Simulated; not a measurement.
A: hypothetical LaNbN3 (space group R3c), a = b = 5.802 Å, c = 14.066 Å, α = β = 90.00°, γ = 120.00°
B: AlCr₂C (MAX-211 type, space group P6_3/mmc), a = b = 2.840 Å, c = 12.705 Å, α = β = 90.00°, γ = 120.00°
C: NiGe (MnP type, space group Pnma), a = 5.407 Å, b = 3.473 Å, c = 5.847 Å, α = β = γ = 90.00°
D: hypothetical AlP (space group P6_422), a = b = 3.851 Å, c = 8.690 Å, α = β = 90.00°, γ = 120.00°

Scan: energy against volume (even scaling of the relaxed cell, symmetry kept). One method and one kind of scan serve all of them; meshes and ranges differ. AlCr2C is run without spin polarisation. AlP was placed on the given prototype; in this space group it isn't among the measured cells at hand, so it is a hypothetical phase, unless it forms under other conditions; the measured ambient cells at hand have space group No. 216. All were relaxed with their symmetry unable to fall. LaNbN3 is run without spin polarisation. LaNbN3 was placed on the given prototype; in this space group it isn't among the measured cells at hand, so it is a hypothetical phase, unless it forms under other conditions. NiGe is run without spin polarisation. Relaxed NiGe has the space group of a phase filed in the COD or a table of measured cells, and wasn't matched to it further. The relaxation of AlP began in P3_121 and ended in this group.

### Question
Rank these by bulk modulus at fixed cell shape (fitted) (highest first), as PBE (plane waves to 420 eV, PAW, scalar-relativistic) gives it.

### Answer
B (188 GPa), A (158 GPa), C (135 GPa), D (91.1 GPa)

(Under strain, the slope of the energy per volume gives the stress and its curvature an elastic modulus.)
